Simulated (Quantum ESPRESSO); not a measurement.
YPO4, space group I4₁/amd (No. 141):

```
YO4P
1.0
   -3.44492     3.44492     3.01187
    3.44492    -3.44492     3.01187
    3.44492     3.44492    -3.01187
Y P O
2 2 8
Direct
  0.00000   0.00000   0.00000
  0.75000   0.25000   0.50000
  0.25000   0.75000   0.50000
  0.50000   0.50000   0.00000
  0.16640   0.34105   0.82535
  0.09105   0.76570   0.67465
  0.51570   0.34105   0.17465
  0.09105   0.41640   0.32535
  0.58360   0.90895   0.67465
  0.65895   0.83360   0.17465
  0.23430   0.90895   0.32535
  0.65895   0.48430   0.82535
```
Geometry: a computed entry of the Materials Project; it was not checked against measured cells. It is YPO4 in I4₁/amd; whether this form has been observed was not checked. Stability against distortions was not tested. Forces on the atoms reach 0.62 eV/Å at this level. The run has no spin polarisation.

```csv
site,Wyckoff letter,site symmetry
Y,a,-4m2
P,b,-4m2
O,h,m
```

Cores are frozen. Against all-electron runs on small test molecules, this scheme's |Vzz| missed by −2 to +6 % on O. Y, P had no test against all-electron runs.

### Question
Where does symmetry force the field gradient to vanish or to be axial, and what does the PAW reconstruction of the field gradient on a scalar-relativistic PBE ground state (a modified build of Quantum ESPRESSO, JTH datasets) give?

### Answer
```
site                                by symmetry  Vzz (a.u.)   η_Q
----  -----------------------------------------  ----------  ----
Y     axial, η = 0 (an axis of order 3 or more)      -0.273  0.00
P     axial, η = 0 (an axis of order 3 or more)      -0.094  0.00
O                                     η is free       0.895  0.18
```
